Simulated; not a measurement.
A run. Input:

Input:
```yaml
crystal:
  lattice:
    - [0.0, 2.1271848919, 2.1271848919]
    - [2.1271848919, 0.0, 2.1271848919]
    - [2.1271848919, 2.1271848919, 0.0]
  atoms:
    - { symbol: Mg, position: [0.0, 0.0, 0.0] }
    - { symbol: O, position: [0.5, 0.5, 0.5] }
kpoints:
  mp_grid: { grid: [11, 11, 11] }
basis: { xc_grid: 2 }
hamiltonian:
  xc: pbe
  pseudopotentials: { paw: { folder: ./paw }, kind: paw }
scf:
  occupations: { method: gaussian, width: 0.01 }
relax:
  f_tol: 0.01
  max_steps: 60
  cell: { stress_tol: 0.03 }
output: { eigenvalues: true }
```

Output (shortened):

```
Pseudopotential: Mg, paw, valence charge 10
Pseudopotential: O, paw, valence charge 6
Functional definition: PBE
Crystal: 2 atoms, lattice volume = 19.251 Å³
Basis set: ecut = 420 eV, 339 PW (Γ), exchange–correlation on 48×48×48 points (8 copies of the dense FFT grid, shifted against one another)
Bands: 12, of which v1, the nominal top of the filled ones, is band 8 counted from 1 (7 counted from 0)
Symmetry: 48 space group operations
Space group: Fm-3m (ITA 225), of the structure as read, at distance tolerance 2.7e-5 Å
k-points: 56 of 1331
SCF iter   1: F=—  HF=-2494.104475 eV  |F-HF|=—  |Δ(HF+E_count)|=         —  Δρ=7.05e-2  dr2=5.04e-1  ethr=3.10e-3  ⟨swp⟩=6.0  Hψ=4115  notcnv=0
preconditioner: auto → none
SCF iter   2: F=—  HF=-2494.088347 eV  |F-HF|=—  |Δ(HF+E_count)|=   1.61e-2  Δρ=2.78e-2  dr2=9.11e-2  ethr=3.10e-3  ⟨swp⟩=2.8  Hψ=1529  notcnv=0
SCF iter   3: F=—  HF=-2494.136517 eV  |F-HF|=—  |Δ(HF+E_count)|=   4.82e-2  Δρ=5.36e-3  dr2=4.37e-3  ethr=5.69e-4  ⟨swp⟩=2.9  Hψ=1272  notcnv=0
SCF iter   4: F=—  HF=-2494.139622 eV  |F-HF|=—  |Δ(HF+E_count)|=   3.10e-3  Δρ=4.51e-4  dr2=3.39e-5  ethr=2.73e-5  ⟨swp⟩=2.0  Hψ=1120  notcnv=0
SCF iter   5: F=—  HF=-2494.139616 eV  |F-HF|=—  |Δ(HF+E_count)|=   6.00e-6  Δρ=3.61e-5  dr2=1.27e-7  ethr=2.12e-7  ⟨swp⟩=2.3  Hψ=1050  notcnv=0
SCF iter   6: F=-2494.139616 eV  HF=-2494.139616 eV  |F-HF|=3.03e-9  |Δ(HF+E_count)|=   3.59e-9  Δρ=7.32e-6  dr2=6.10e-9  ethr=6.25e-10  ⟨swp⟩=5.5  Hψ=3039  notcnv=0
SCF 1 converged in 6 iterations: F = -2494.139616 eV  dr2 = 6.10e-9
relax step   1: F+E_penalty+E_count = -2494.13961569 eV  Δ(F+E_penalty+E_count) = +0.000e0 eV  max|allowed force component| = 0.0 eV/Å  Δτ_max = 0.0000 Å  P = +0.010 GPa  Ω = 19.251 Å³  (6 SCF iters, dr2 threshold 1.00e-7 eV, accepted)
Crystal: 2 atoms, lattice volume = 19.251 Å³
iter 1 solved again at ethr=1.43e-7 eV; its pass at ethr=3.10e-3 eV (dr2=2.29e-5 eV) is discarded
SCF iter   1: F=—  HF=-2494.139617 eV  |F-HF|=—  |Δ(HF+E_count)|=         —  Δρ=7.92e-6  dr2=6.57e-9  ethr=1.43e-7  ⟨swp⟩=3.0  Hψ=6008  notcnv=0
preconditioner: auto → none
SCF iter   2: F=—  HF=-2494.139616 eV  |F-HF|=—  |Δ(HF+E_count)|=   1.69e-6  Δρ=1.95e-6  dr2=4.16e-10  ethr=4.10e-11  ⟨swp⟩=2.5  Hψ=1157  notcnv=0
SCF iter   3: F=—  HF=-2494.139616 eV  |F-HF|=—  |Δ(HF+E_count)|=  3.61e-10  Δρ=5.39e-7  dr2=1.41e-11  ethr=2.60e-12  ⟨swp⟩=2.5  Hψ=1116  notcnv=0
iter 4 did not close the SCF: its close was put off for the readings that it lacked (scf_convergence_deferred on its scf_iter line)
SCF iter   4: F=-2494.139616 eV  HF=-2494.139616 eV  |F-HF|=7.73e-12  |Δ(HF+E_count)|=  8.14e-11  Δρ=1.74e-7  dr2=1.18e-12  ethr=1.00e-12  ⟨swp⟩=1.0  Hψ=672  notcnv=0
iter 5 did not close the SCF: its close was put off for the readings that it lacked (scf_convergence_deferred on its scf_iter line)
SCF iter   5: F=-2494.139616 eV  HF=-2494.139616 eV  |F-HF|=4.55e-13  |Δ(HF+E_count)|=  9.09e-12  Δρ=9.40e-9  dr2=1.34e-14  ethr=1.00e-12  ⟨swp⟩=1.0  Hψ=672  notcnv=0
iter 6 did not close the SCF: its close was put off for the readings that it lacked (scf_convergence_deferred on its scf_iter line)
SCF iter   6: F=-2494.139616 eV  HF=-2494.139616 eV  |F-HF|=0.00e0  |Δ(HF+E_count)|=  9.09e-13  Δρ=1.25e-9  dr2=1.41e-16  ethr=1.00e-12  ⟨swp⟩=1.0  Hψ=672  notcnv=0
iter 7 did not close the SCF: its close was put off for the readings that it lacked (scf_convergence_deferred on its scf_iter line)
SCF iter   7: F=-2494.139616 eV  HF=-2494.139616 eV  |F-HF|=0.00e0  |Δ(HF+E_count)|=  4.55e-13  Δρ=2.45e-10  dr2=7.68e-18  ethr=1.00e-12  ⟨swp⟩=1.0  Hψ=672  notcnv=0
SCF iter   8: F=-2494.139616 eV  HF=-2494.139616 eV  |F-HF|=0.00e0  |Δ(HF+E_count)|=  4.55e-13  Δρ=5.22e-11  dr2=2.23e-19  ethr=1.00e-12  ⟨swp⟩=1.9  Hψ=1701  notcnv=0
SCF 2 converged in 8 iterations: F = -2494.139616 eV  dr2 = 2.23e-19
relax step   2: F+E_penalty+E_count = -2494.13961569 eV  Δ(F+E_penalty+E_count) = -3.184e-9 eV  max|allowed force component| = 0.0 eV/Å  Δτ_max = 0.0000 Å  P = +0.010 GPa  Ω = 19.251 Å³  stress off target by 9.87e-3 GPa  SCF on the basis re-selected at this …
basis re-selected at this cell: Δ(F+E_penalty+E_count) = -3.184e-9 eV, ΔP =  0.000 GPa vs the last step
the relaxation is at rest under the 48 symmetry operations that the run kept from its start: a minimum is not shown …
SCF converged after 8 iterations
Stability not checked: this state was not tested for a lower state beside it, because too few of the mixer's solves of this state at the end of the SCF gave a …
Free energy (F): -2494.139616 eV
Harris-Foulkes:  -2494.139616 eV  (|F-HF|=0.00e0)
Internal energy: -2494.139616 eV  (E = F + TS)
E sigma→0 (E₀):  -2494.139616 eV
Fermi energy:    9.922195 eV
--- Per-component energies (eV) ---
  E_band       = -299.873622
  E_kinetic    = 242.714773
  E_local      = -1711.914846  (includes V_loc(G=0)·N_el)
  E_nonlocal   = 246.846869
  E_hartree    = 568.591293
  E_xc         = -100.393863
  E_vxc        = -128.603514  (∫ρ·V_xc dr)
  E_paw        = -463.439894  (= ΣΔE_a)
  E_vpaw       = -86.100065  (= ΣTr[D̂ρ^β])
  E_aug_tail   = 0.000574  (compensation charges beyond the density's cutoff)
  E_ewald      = -1276.544523
  E_smearing   =  0.000000  (= −TS)
  E_closure    = 0.000000  (closes the sum)
  Σ components = -2494.139616   (vs F -2494.139616, Δ=0.00e0)
  [band-id]    e_kinetic+e_local+e_nonlocal+2·e_hartree+e_vxc+e_vpaw+e_augmentation_tail = -299.873622   (vs E_band -299.873622, Δ=9.20e-9)
--- Forces (eV/Å), atoms counted from 1 ---
  atom   1  Mg     0.00000000     0.00000000     0.00000000
  atom   2  O      0.00000000     0.00000000     0.00000000
  max |Σ_I F_I| component: 0.0 eV/Å
--- Stress (GPa, compression-positive) ---
        0.009867       0.000000       0.000000
        0.000000       0.009867       0.000000
        0.000000       0.000000       0.009867
  P = ⅓ Tr σ = 0.0099 GPa (0.099 kbar)
--- Band table (eV; the first three rows and the last of 56) ---
  k-point 0: bands = ["-64.7023", "-31.4273", "-31.4273", "-31.4273", "-9.4076", "7.6921", "7.6921", "7.6921", "12.1523", "23.3380", "23.3380", "23.3380"]
  k-point 1: bands = ["-64.7017", "-31.4334", "-31.4279", "-31.4279", "-9.3217", "7.1472", "7.6389", "7.6389", "12.6860", "22.2499", "23.5278", "23.5278"]
  k-point 2: bands = ["-64.7001", "-31.4497", "-31.4295", "-31.4295", "-9.0825", "6.0068", "7.5010", "7.5010", "13.7624", "20.7997", "23.9416", "23.9416"]
  k-point 55: bands = ["-64.6924", "-31.4746", "-31.4717", "-31.4523", "-7.9054", "4.7136", "4.9133", "6.1235", "18.7535", "19.3927", "19.5151", "23.1392"]
--- Relaxed structure (1 steps of the walk, 1 accepted, 1 SCFs on fresh bases) ---
  F+E_penalty+E_count = -2494.13961569 eV   max|allowed force component| = 0.0 eV/Å   (the final SCF, on the basis selected at the relaxed cell)
  cell:  # Å, volume = 19.2507 Å³
    - [0.0, 2.1271848919, 2.1271848919]
    - [2.1271848919, 0.0, 2.1271848919]
    - [2.1271848919, 2.1271848919, 0.0]
  atoms:
    - { symbol: Mg, position: [0.0, 0.0, 0.0] }
    - { symbol: O, position: [0.5, 0.5, 0.5] }
```

Cost: very roughly 5 core-seconds on shared cores.

Symmetry was held in the PBE relaxation.

Potentials: the earlier of the program's two PAW sets.

The program is a plane-wave DFT code.
